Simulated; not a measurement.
## SiHgO$_{4}$ in the program, settings compared

The command:

```bash
dft run input.yaml --threads 1 --pin off --max-ram 2560MiB --backend cpu --events-out ev --progress --plain --runs-dir out
```

Input:

```yaml
crystal:
  lattice:
    - [0.0, 4.836983, 0.0]
    - [4.836983, 0.0, 0.0]
    - [2.418491, 2.418491, -3.707014]
  atoms:
    - { symbol: Hg, position: [0.0, 0.0, 0.0] }
    - { symbol: Si, position: [0.75, 0.25, 0.5] }
    - { symbol: O, position: [0.391, 0.269, 0.738] }
    - { symbol: O, position: [0.731, 0.129, 0.262] }
    - { symbol: O, position: [0.871, 0.993, 0.738] }
    - { symbol: O, position: [0.007, 0.609, 0.262] }
  symmetry: { tolerance: 0.0003 }
kpoints:
  mp_grid: { grid: [5, 5, 5], shift: [0, 0, 0] }
magnetization:
  spin_polarized: false
scf:
  occupations: { method: fermi_dirac }
hamiltonian:
  pseudopotentials: { kind: paw }
  xc: pbe
basis:
  ecutwfc: 420
output:
  forces: true
  stress: true
  eigenvalues: true
```

Origin of the cell: a known structure type with other elements, at an estimated volume, so it need not be a known compound.

The smearing width isn't typed, so it takes its default of 0.1 eV.

Output of this run (shortened):

```
Pseudopotentials: kind: paw
Pseudopotential: Hg, paw, valence charge 20, recommended cutoff 420 eV (normal), Hg.paw
Pseudopotential: Si, paw, valence charge 4, recommended cutoff 420 eV (normal), Si.paw
Pseudopotential: O, paw, valence charge 6, recommended cutoff 420 eV (normal), O.paw
Functional definition: PBE
  exchange = pbe_x(kappa = kappa, mu = beta*pi^2/3)
  correlation = pbe_c(beta = beta)
Crystal: 6 atoms, lattice volume = 86.731 Å³
Basis set: ecut = 420 eV, 1713 PW (Γ), exchange–correlation on 72×72×72 points (8 copies of the dense FFT grid, shifted against one another)
Bands: 30, of which v1, the nominal top of the filled ones, is band 24 counted from 1 (23 counted from 0)
Symmetry: 4 space group operations
Space group: I-4 (ITA 82), of the structure as read, at distance tolerance 1.3e-3 Å
[… 7 lines left out …]
Initial density: superposition of atomic densities (neutral atoms: chi_scale 0, normalization atom), corrected by the library's trained network
Functional: x = pbe(κ = 0.804, μ = 0.219515), c = pbe(β = 0.066725)
SCF iter   1: F=—  HF=-16706.650689 eV  Δρ=1.95e-2  dr2=2.58e-1  defer=15
SCF iter   2: F=—  HF=-16706.600059 eV  Δρ=9.94e-3  dr2=9.66e-2  defer=21
SCF iter   3: F=—  HF=-16706.593964 eV  Δρ=7.62e-3  dr2=7.08e-2  defer=21
SCF iter   4: F=—  HF=-16706.584340 eV  Δρ=5.80e-3  dr2=3.78e-2  defer=21
SCF iter   5: F=—  HF=-16706.575612 eV  Δρ=2.44e-3  dr2=4.17e-3  defer=21
SCF iter   6: F=—  HF=-16706.574977 eV  Δρ=6.98e-4  dr2=3.08e-4  defer=21
SCF iter   7: F=—  HF=-16706.574929 eV  Δρ=1.68e-4  dr2=1.58e-5  defer=21
SCF iter   8: F=—  HF=-16706.574930 eV  Δρ=2.98e-5  dr2=6.98e-7  defer=21
SCF iter   9: F=-16706.574930 eV  HF=-16706.574930 eV  Δρ=7.03e-6  dr2=2.12e-8
SCF 1 converged in 9 iterations: F = -16706.574930 eV  dr2 = 2.12e-8
SCF converged after 9 iterations
Free energy (F): -16706.574930 eV
Harris-Foulkes:  -16706.574930 eV  (|F-HF|=1.53e-9)
Internal energy: -16706.340629 eV  (E = F + TS)
E sigma→0 (E₀):  -16706.457779 eV
Entropy (-TS):   -0.234301 eV (-39.050 meV/atom)
Fermi energy:    6.027147 eV
--- Per-component energies (eV) ---
  E_band       = -662.397010
  E_kinetic    = 1383.957059
  E_local      = -6255.561191  (includes V_loc(G=0)·N_el)
  E_nonlocal   = 295.451372
  E_hartree    = 2597.722357
  E_xc         = -577.033584
  E_vxc        = -694.200931  (∫ρ·V_xc dr)
  E_paw        = -11092.893013  (= ΣΔE_a)
  E_vpaw       = -587.494964  (= ΣTr[D̂ρ^β])
  E_aug_tail   = 0.011319  (compensation charges beyond the density's cutoff)
  E_ewald      = -3057.994948
  E_smearing   = -0.234301  (= −TS)
  Σ components = -16706.574930   (vs F -16706.574930, Δ=0.00e0)
--- Forces (eV/Å), atoms counted from 1 ---
  atom   1  Hg     0.000000    -0.000000     0.000000
  atom   2  Si     0.000000     0.000000    -0.000000
  atom   3  O      5.648313     9.359036     6.802978
  atom   4  O      9.359035    -5.648313    -6.802980
  atom   5  O     -5.648312    -9.359035     6.802980
  atom   6  O     -9.359036     5.648312    -6.802979
  max |Σ_I F_I| component: 1.78e-15 eV/Å
--- Stress (GPa, compression-positive) ---
       68.256844      -0.000002      -0.000000
        0.000002      68.256844      -0.000000
       -0.000000      -0.000000      62.280816
  P = ⅓ Tr σ = 66.2648 GPa (662.648 kbar)
```

The same input was run again with these changes:

1. `scf.convergence.dr2_threshold` default → 1.0e-06
2. `scf.occupations.method` fermi_dirac → cold; `scf.occupations.width` default → 0.05
3. `scf.convergence.dr2_threshold` default → 0.0001
4. `kpoints.mp_grid.grid` [5, 5, 5] → [5, 4, 6]; `scf.max_iter` default → 100

| run | end | SCF iterations | P (GPa) | max force component (eV/Å) | moment (μB) | ΔE(σ→0) (meV/atom) |
| --- | --- | --- | --- | --- | --- | --- |
| base | converged | 9 | 66.26 | 9.359 | – | 0 |
| 1 | converged | 8 | 66.26 | 9.359 | – | 0.00 |
| 2 | converged | 10 | 66.07 | 9.438 | – | 4.37 |
| 3 | converged | 7 | 66.26 | 9.361 | – | 0.00 |
| 4 | converged | 9 | 66.27 | 9.360 | – | -0.01 |

Energies are compared only where functional, datasets, charge and starting cell are the same.

Caveats of the base run: no spin, though holes on the anions or broken bonds may carry moments; no spin-orbit coupling, though heavy elements are present; the given cell is far from equilibrium, with atoms too close or a volume far off; the k mesh is coarse if the cell is a metal.

Run 1: the SCF threshold is loose for forces.
Run 3: the SCF threshold is loose for forces.
Run 4: the k mesh keeps only part of the crystal's symmetry.

Time of the base run: 5.9 s on 1 thread of Arm Neoverse V2, on a shared host, peak memory 0.33 GiB, from the program's own first density.
